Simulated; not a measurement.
## GaN: what changed settings do

All trials start from this input:

```yaml
crystal:
  lattice:
    - [0.0, 2.2535006075, 2.2535006075]
    - [2.2535006075, 0.0, 2.2535006075]
    - [2.2535006075, 2.2535006075, 0.0]
  atoms:
    - { symbol: Ga, position: [0.0, 0.0, 0.0] }
    - { symbol: "N", position: [0.75, 0.75, 0.75] }
basis:
  ecutwfc: 420
kpoints:
  mp_grid: { grid: [6, 6, 6] }
hamiltonian:
  xc: pbe
scf:
  occupations: { method: gaussian, width: 0.1 }
output:
  forces: true
  stress: true
  eigenvalues: true
```

Command:

```bash
dft run input.yaml --threads 1 --pin off --max-ram 1331MiB --backend cpu --events-out ev --progress --plain --runs-dir out
```

The run converges in 6 SCF iterations on 16 irreducible k-points: pressure 4.99 GPa, gap on the sampled k-points 1.71 eV.

Settings here are deliberately varied, not converged. Each trial's input is given as a difference from the reference's; energies are extrapolated to zero smearing where there is one, and pressure is positive in compression. Charged cells sit in a uniform background, and their pressures hang on that convention.

Trial 1 (volume scaled):

```diff
 crystal:
   lattice:
-    - [0.0, 2.2535006075, 2.2535006075]
-    - [2.2535006075, 0.0, 2.2535006075]
-    - [2.2535006075, 2.2535006075, 0.0]
+    - [0.0, 2.3677926924, 2.3677926924]
+    - [2.3677926924, 0.0, 2.3677926924]
+    - [2.3677926924, 2.3677926924, 0.0]
 kpoints:
-  mp_grid: { grid: [6, 6, 6] }
+  mp_grid: { grid: [2, 2, 2], shift: [0.5, 0.5, 0.5] }
 hamiltonian:
-  xc: pbe
+  xc: revpbe
 scf:
-  occupations: { method: gaussian, width: 0.1 }
+  occupations: { method: fermi_dirac, width: "100 K" }
+  lower_state_search: "off"
+  eigensolver: { real_solve: false }
+  convergence: { dr2_threshold: "1e-13 eV" }
+  max_iter: 83
```

The run converges in 9 SCF iterations on 2 irreducible k-points: pressure -13.45 GPa, largest force 0.463 eV/Å, gap on the sampled k-points 3.59 eV. It warns that the mesh lowers the symmetry. Forces of revPBE on these PAW sets can be off by 10 %.

Trial 2 (origin moved):

```diff
 crystal:
   atoms:
-    - { symbol: Ga, position: [0.0, 0.0, 0.0] }
-    - { symbol: "N", position: [0.75, 0.75, 0.75] }
+    - { symbol: Ga, position: [0.508, 0.975, 0.66], spin: 0.5 }
+    - { symbol: "N", position: [1.258, 1.725, 1.41] }
 basis:
-  ecutwfc: 420
+  ecutwfc: 330
+  xc_grid: 1
 kpoints:
-  mp_grid: { grid: [6, 6, 6] }
+  mp_grid: { grid: [2, 2, 2], shift: [0.5, 0.5, 0.5] }
+  band_path: { path: [[0, 0, 0], [0.5, 0, 0], [0.5, 0.5, 0.5]], npoints: 4 }
 hamiltonian:
-  xc: pbe
+  xc: pbesol
 scf:
+  lower_state_search: "off"
+  mixing: { algorithm: anderson, preconditioner: local_kerker }
+  eigensolver: { mixed_precision: false }
+  convergence: { dr2_threshold: "1e-9 eV" }
+  max_iter: 58
 output:
+  populations: true
+magnetization:
+  spin_polarized: true
```

The run converges in 13 SCF iterations on 2 irreducible k-points: pressure -1.43 GPa, largest force 0.411 eV/Å, gap on the sampled k-points 4.43 eV, cell moment 0.00 μB. It warns that the cutoff lies under the recommended one, 420 eV for these potentials; that the starting moments were lost; that the state wasn't tested for a lower one; that the SCF threshold is loose for the stress; that the mesh lowers the symmetry.

Trial 3:

```diff
 hamiltonian:
-  xc: pbe
+  xc: rpbe
 scf:
+  convergence: { dr2_threshold: 0 }
+  max_iter: 87
```

The program refuses the input:

```text
Error: invalid value for `scf.convergence.dr2_threshold`: must be finite and > 0; got 0 eV
```

Next try, with these keys changed back:

```diff
 scf:
-  convergence: { dr2_threshold: 0 }
```

The run converges in 6 SCF iterations on 16 irreducible k-points: pressure 9.14 GPa, gap on the sampled k-points 1.75 eV.

Trial 4 (volume scaled):

```diff
 crystal:
   lattice:
-    - [0.0, 2.2535006075, 2.2535006075]
-    - [2.2535006075, 0.0, 2.2535006075]
-    - [2.2535006075, 2.2535006075, 0.0]
+    - [0.0, 2.2436928142, 2.2436928142]
+    - [2.2436928142, 0.0, 2.2436928142]
+    - [2.2436928142, 2.2436928142, 0.0]
 basis:
-  ecutwfc: 420
+  ecutwfc: 390
 scf:
+  mixing: { algorithm: broyden, beta: 0.47 }
+  max_iter: 84
+accuracy: high
```

The run converges in 8 SCF iterations on 16 irreducible k-points: energy 12.5 meV per atom above the reference, pressure 7.59 GPa, gap on the sampled k-points 1.80 eV. It warns that the cutoff lies under the recommended one, 420 eV for these potentials.

Trial 5 (one atom moved):

```diff
 crystal:
   atoms:
-    - { symbol: Ga, position: [0.0, 0.0, 0.0] }
+    - { symbol: Ga, position: [-0.0443754041, 0.0443754041, 0.0443754041] }
 basis:
-  ecutwfc: 420
+  ecutwfc: 49.0
 kpoints:
-  mp_grid: { grid: [6, 6, 6] }
+  mp_grid: { kspacing: 0.6 }
 hamiltonian:
-  xc: pbe
+  xc: pw92
 scf:
+  eigensolver: { real_solve: false }
+  max_iter: 300
+md:
+  timestep: 1.0
+  n_steps: 3
+  ensemble: nve
+  temperature: 100
+  initial_velocities: maxwell_boltzmann
+  seed: 30
```

The trajectory runs its 3 steps, with temperatures 100, 529, 2190, 4575 K; at its end: pressure -913 GPa (unreliable at so low a cutoff), largest force 10.668 eV/Å (unreliable too), no gap. It warns that the cutoff lies under the recommended one, 420 eV for these potentials; that the SCF threshold is loose for the stress.

Trial 6:

```diff
 basis:
-  ecutwfc: 420
+  ecutwfc: "33 Ry"
+  xc_grid: 1
 hamiltonian:
+  dispersion: d3bjatm
 scf:
-  occupations: { method: gaussian, width: 0.1 }
+  occupations: { method: gaussian, width: "0.005 Ry" }
+  convergence: { dr2_threshold: "1e-8 eV" }
 output:
+  dos: {}
```

The run converges in 6 SCF iterations on 16 irreducible k-points: pressure 1.77 GPa, gap on the sampled k-points 1.72 eV. It warns that the SCF threshold is loose for the stress.

Trial 7 (one atom moved):

```diff
 crystal:
   atoms:
-    - { symbol: "N", position: [0.75, 0.75, 0.75] }
+    - { symbol: "N", position: [0.8609385101, 0.8609385101, 0.6390614899] }
 scf:
+  convergence: { dr2_threshold: "1e-11 eV" }
```

The run converges in 8 SCF iterations on 46 irreducible k-points: energy 659 meV per atom above the reference, pressure 26.35 GPa, largest force 4.379 eV/Å, gap on the sampled k-points 1.51 eV.

Trial 8:

```diff
 scf:
-  occupations: { method: gaussian, width: 0.1 }
+  occupations: { method: fermi_dirac, width: "0.01 Ry" }
```

The run converges in 6 SCF iterations on 16 irreducible k-points: energy 0.02 meV per atom above the reference, pressure 4.99 GPa, gap on the sampled k-points 1.71 eV.

Trial 9:

```diff
+total_charge: 0.5
 kpoints:
-  mp_grid: { grid: [6, 6, 6] }
+  mp_grid: { grid: [6, 6, 6], shift: [0, 0, 0.5] }
```

The run converges in 7 SCF iterations on 28 irreducible k-points: pressure 16.93 GPa (with the neutralising background of the charged cell), largest force 0.009 eV/Å, no gap. It warns that the mesh lowers the symmetry.

Trial 10:

```diff
 basis:
-  ecutwfc: 420
+  ecutwfc: "27 Ry"
+  ecutrho_ratio: 6
 scf:
+  eigensolver: { kind: davidson }
+  max_iter: 80
```

The run converges in 6 SCF iterations on 16 irreducible k-points: energy 17.7 meV per atom above the reference, pressure 4.81 GPa, gap on the sampled k-points 1.70 eV. It warns that the cutoff lies under the recommended one, 420 eV for these potentials.

Trial 11 (atoms moved):

```diff
 crystal:
   atoms:
-    - { symbol: Ga, position: [0.0, 0.0, 0.0] }
-    - { symbol: "N", position: [0.75, 0.75, 0.75] }
+    - { symbol: Ga, position: [-0.0265088635, -0.0110609072, 0.048074484] }
+    - { symbol: "N", position: [0.6799901869, 0.8149283174, 0.7292818655] }
-basis:
-  ecutwfc: 420
+basis: {}
 kpoints:
-  mp_grid: { grid: [6, 6, 6] }
+  mp_grid: { kspacing: 0.8 }
 hamiltonian:
-  xc: pbe
+  xc: pbesol
 scf:
-  occupations: { method: gaussian, width: 0.1 }
+  occupations: { method: tetrahedron, width: 0.05 }
+  algorithm: density_mixing
+  max_iter: 30
+  convergence: { dr2_threshold: "1e-11 eV" }
 output:
+  efg: {}
```

The run converges in 8 SCF iterations on 36 irreducible k-points: pressure 5.42 GPa, largest force 3.083 eV/Å, gap on the sampled k-points 1.36 eV. It warns that the printed bands weren't solved further after the SCF; that the smearing width isn't read; that forces and stress under tetrahedra may miss the energy's slope.

Trial 12 (origin moved):

```diff
 crystal:
   atoms:
-    - { symbol: Ga, position: [0.0, 0.0, 0.0] }
-    - { symbol: "N", position: [0.75, 0.75, 0.75] }
+    - { symbol: Ga, position: [0.031, 0.785, 0.069] }
+    - { symbol: "N", position: [0.781, 1.535, 0.819] }
-basis:
-  ecutwfc: 420
+basis: {}
 kpoints:
-  mp_grid: { grid: [6, 6, 6] }
+  mp_grid: { grid: [2, 2, 2], shift: [0.5, 0.5, 0.5] }
 scf:
-  occupations: { method: gaussian, width: 0.1 }
+  occupations: { method: fixed }
```

The run converges in 7 SCF iterations on 2 irreducible k-points: energy 31.8 meV per atom above the reference, pressure 5.08 GPa, largest force 0.431 eV/Å, gap on the sampled k-points 4.52 eV. It warns that the mesh lowers the symmetry.

Time and hardware: 13 of the runs behind this (inputs of 2 atoms) took 1.5 to 6.7 s of wall time each (median 2.7 s), on one thread (processor not recorded). Among them: revPBE single point, 1.9 s; PBE single point (7 runs), 1.5 to 4.7 s each; RPBE single point, 3.2 s; PBE+D3(BJ)+ATM single point, 3.9 s; PBEsol single point (2 runs), 2.6 to 6.7 s each. This isn't a like-for-like benchmark. The program was a development build.
